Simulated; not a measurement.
Input:

Input:
```yaml
crystal:
  lattice:
    - [2.9385, 0.0, 0.0]
    - [0.0, 2.9385, 0.0]
    - [0.0, 0.0, 3.85153]
  atoms:
    - { symbol: Ag, position: [0.5, 0.5, 0.5] }
    - { symbol: Au, position: [0.0, 0.0, 0.0] }
kpoints:
  mp_grid: { grid: [11, 11, 9] }
basis: { xc_grid: 2 }
hamiltonian:
  xc: pbe
  pseudopotentials: { paw: { folder: ./paw }, kind: paw }
scf:
  occupations: { method: gaussian, width: 0.1 }
relax:
  f_tol: 0.02
  max_steps: 150
  cell: {}
output: { eigenvalues: true }
```

Output (shortened):

```
Pseudopotential: Ag, paw, valence charge 19
Pseudopotential: Au, paw, valence charge 19
Functional definition: PBE
Crystal: 2 atoms, lattice volume = 33.257 Å³
Basis set: ecut = 420 eV, 633 PW (Γ), exchange–correlation on 40×40×54 points (8 copies of the dense FFT grid, shifted against one another)
Bands: 23, of which v1, the nominal top of the filled ones, is band 19 counted from 1 (18 counted from 0)
Symmetry: 16 space group operations
Space group: P4/mmm (ITA 123), of the structure as read, at distance tolerance 3.2e-5 Å
k-points: 105 of 1089
SCF 1 converged in 9 iterations: F = -20741.856767 eV  dr2 = 1.81e-8
relax step   1: F+E_penalty+E_count = -20741.85676658 eV  Δ(F+E_penalty+E_count) = +0.000e0 eV  max|allowed force component| = 0.0 eV/Å  Δτ_max = 0.0000 Å  P = +10.104 GPa  Ω = 33.257 Å³  (9 SCF iters, dr2 threshold 1.00e-7 eV, accepted)
Crystal: 2 atoms, lattice volume = 37.052 Å³
Basis set: ecut = 420 eV, 733 PW (Γ), exchange–correlation on 40×40×54 points (8 copies of the dense FFT grid, shifted against one another)
SCF 2 converged in 7 iterations: F = -20741.917937 eV  dr2 = 1.75e-7
relax step   2: F+E_penalty+E_count = -20741.91793721 eV  Δ(F+E_penalty+E_count) = -6.117e-2 eV  max|allowed force component| = 0.0 eV/Å  Δτ_max = 0.0000 Å  P = -3.776 GPa  Ω = 37.052 Å³  energy of the carried Pulay correction = -1.746e-3 eV  (7 SCF iters, …
Crystal: 2 atoms, lattice volume = 35.959 Å³
Basis set: ecut = 420 eV, 681 PW (Γ), exchange–correlation on 40×40×54 points (8 copies of the dense FFT grid, shifted against one another)
SCF 3 converged in 7 iterations: F = -20741.942780 eV  dr2 = 4.75e-8
relax step   3: F+E_penalty+E_count = -20741.94277984 eV  Δ(F+E_penalty+E_count) = -2.484e-2 eV  max|allowed force component| = 0.0 eV/Å  Δτ_max = 0.0000 Å  P = -0.892 GPa  Ω = 35.959 Å³  energy of the carried Pulay correction = -1.298e-3 eV  (7 SCF iters, …
Crystal: 2 atoms, lattice volume = 35.202 Å³
Basis set: ecut = 420 eV, 673 PW (Γ), exchange–correlation on 40×40×54 points (8 copies of the dense FFT grid, shifted against one another)
SCF 4 converged in 7 iterations: F = -20741.952764 eV  dr2 = 1.46e-8
relax step   4: F+E_penalty+E_count = -20741.95276431 eV  Δ(F+E_penalty+E_count) = -9.984e-3 eV  max|allowed force component| = 0.0 eV/Å  Δτ_max = 0.0000 Å  P = +1.541 GPa  Ω = 35.202 Å³  energy of the carried Pulay correction = -1.003e-3 eV  (7 SCF iters, …
Crystal: 2 atoms, lattice volume = 35.455 Å³
Basis set: ecut = 420 eV, 675 PW (Γ), exchange–correlation on 40×40×54 points (8 copies of the dense FFT grid, shifted against one another)
SCF 5 converged in 5 iterations: F = -20741.955164 eV  dr2 = 7.05e-8
relax step   5: F+E_penalty+E_count = -20741.95516388 eV  Δ(F+E_penalty+E_count) = -2.400e-3 eV  max|allowed force component| = 0.0 eV/Å  Δτ_max = 0.0000 Å  P = +0.670 GPa  Ω = 35.455 Å³  energy of the carried Pulay correction = -1.126e-3 eV  (5 SCF iters, …
Crystal: 2 atoms, lattice volume = 35.661 Å³
Basis set: ecut = 420 eV, 683 PW (Γ), exchange–correlation on 40×40×54 points (8 copies of the dense FFT grid, shifted against one another)
SCF 6 converged in 5 iterations: F = -20741.955679 eV  dr2 = 5.85e-8
relax step   6: F+E_penalty+E_count = -20741.95567882 eV  Δ(F+E_penalty+E_count) = -5.149e-4 eV  max|allowed force component| = 0.0 eV/Å  Δτ_max = 0.0000 Å  P = +0.004 GPa  Ω = 35.661 Å³  energy of the carried Pulay correction = -1.224e-3 eV  (5 SCF iters, …
Crystal: 2 atoms, lattice volume = 35.661 Å³
Basis set: ecut = 420 eV, 683 PW (Γ), exchange–correlation on 40×40×60 points (8 copies of the dense FFT grid, shifted against one another)
SCF 7 converged in 8 iterations: F = -20741.956753 eV  dr2 = 3.90e-12
relax step   7: F+E_penalty+E_count = -20741.95675256 eV  Δ(F+E_penalty+E_count) = -1.074e-3 eV  max|allowed force component| = 0.0 eV/Å  Δτ_max = 0.0000 Å  P = +0.012 GPa  Ω = 35.661 Å³  stress off target by 9.20e-2 GPa  SCF on the basis re-selected at this …
Crystal: 2 atoms, lattice volume = 35.659 Å³
SCF 8 converged in 5 iterations: F = -20741.956773 eV  dr2 = 3.09e-9
relax step   8: F+E_penalty+E_count = -20741.95677294 eV  Δ(F+E_penalty+E_count) = -2.038e-5 eV  max|allowed force component| = 0.0 eV/Å  Δτ_max = 0.0000 Å  P = +0.033 GPa  Ω = 35.659 Å³  energy of the carried Pulay correction = +1.500e-7 eV  (5 SCF iters, …
Crystal: 2 atoms, lattice volume = 35.659 Å³
SCF 9 converged in 6 iterations: F = -20741.956775 eV  dr2 = 4.48e-13
relax step   9: F+E_penalty+E_count = -20741.95677480 eV  Δ(F+E_penalty+E_count) = -1.861e-6 eV  max|allowed force component| = 0.0 eV/Å  Δτ_max = 0.0000 Å  P = +0.033 GPa  Ω = 35.659 Å³  stress off target by 4.11e-2 GPa  SCF on the basis re-selected at this …
SCF converged after 6 iterations
Free energy (F): -20741.956775 eV
Harris-Foulkes:  -20741.956775 eV  (|F-HF|=7.28e-12)
Internal energy: -20741.954257 eV  (E = F + TS)
E sigma→0 (E₀):  -20741.955516 eV
Entropy (-TS):   -0.002518 eV (-1.259 meV/atom)
Fermi energy:    17.785511 eV
--- Per-component energies (eV) ---
  E_band       = -480.410754
  E_kinetic    = 1044.664477
  E_local      = -3920.162303  (includes V_loc(G=0)·N_el)
  E_nonlocal   = 129.548839
  E_hartree    = 1811.931222
  E_xc         = -373.970827
  E_vxc        = -462.257849  (∫ρ·V_xc dr)
  E_paw        = -13686.874958  (= ΣΔE_a)
  E_vpaw       = -896.068427  (= ΣTr[D̂ρ^β])
  E_aug_tail   = 0.002092  (compensation charges beyond the density's cutoff)
  E_ewald      = -5747.092798
  E_smearing   = -0.002518  (= −TS)
  E_closure    =  0.000000  (closes the sum)
  Σ components = -20741.956775   (vs F -20741.956775, Δ=0.00e0)
--- Forces (eV/Å), atoms counted from 1 ---
  atom   1  Ag     0.00000000     0.00000000     0.00000000
  atom   2  Au     0.00000000     0.00000000     0.00000000
  max |Σ_I F_I| component: 0.0 eV/Å
--- Stress (GPa, compression-positive) ---
        0.041067       0.000000       0.000000
        0.000000       0.041067       0.000000
        0.000000       0.000000       0.016307
  P = ⅓ Tr σ = 0.0328 GPa (0.328 kbar)
--- Band table (eV; the first three rows and the last of 105) ---
  k-point 0: bands = ["-87.6068", "-73.9926", "-38.9711", "-38.9146", "-38.9146", "-37.4545", "-37.4343", "-37.4343", "9.2715", "11.4508", "11.6082", "13.1276", "13.3231", "13.3231", "14.3136", "14.3923", "15.5034", "15.6223", "15.6223", "18.8988", "23.4447", …
  k-point 1: bands = ["-87.6068", "-73.9926", "-38.9708", "-38.9145", "-38.9145", "-37.4550", "-37.4344", "-37.4344", "9.3906", "11.5006", "11.6482", "13.0756", "13.3722", "13.3722", "14.2569", "14.4071", "15.4858", "15.5315", "15.5315", "18.0865", "24.4663", …
  k-point 2: bands = ["-87.6068", "-73.9926", "-38.9700", "-38.9144", "-38.9144", "-37.4563", "-37.4346", "-37.4346", "9.7327", "11.6364", "11.7649", "12.9290", "13.5158", "13.5158", "14.1048", "14.4470", "15.2855", "15.2855", "15.4388", "16.6080", "26.5780", …
  k-point 104: bands = ["-87.5998", "-73.9823", "-39.0090", "-39.0088", "-38.9505", "-37.5064", "-37.5064", "-37.4449", "12.1863", "12.2881", "12.6815", "12.6960", "13.1940", "13.2533", "14.2140", "14.6723", "15.1045", "16.1261", "21.4441", "22.9981", …
--- Relaxed structure (7 steps of the walk, 7 accepted, 2 SCFs on fresh bases) ---
  F+E_penalty+E_count = -20741.95677480 eV   max|allowed force component| = 0.0 eV/Å   (the final SCF, on the basis selected at the relaxed cell)
  cell:  # Å, volume = 35.6585 Å³
    - [2.9056063136607215, 0.0, 0.0]
    - [0.0, 2.9056063136607215, 0.0]
    - [0.0, 0.0, 4.223669237767101]
  atoms:
    - { symbol: Ag, position: [0.5, 0.5, 0.5] }
    - { symbol: Au, position: [0.0, 0.0, 0.0] }
```

Cost: roughly 30 core-seconds on shared cores.

The start of the workflow was typed in or built on a structure type; neither database checked (COD, Materials Project) lists it. Whether it is the stable phase at ambient conditions was not checked. The cell was relaxed with PBE under the symmetry of its start; its stability against distortions is not shown here. No spin polarisation was allowed. Scalar-relativistic: spin–orbit coupling is off unless named, which matters more the heavier the elements.

Potentials: the earlier of the program's two PAW sets.

The program is a plane-wave DFT code.
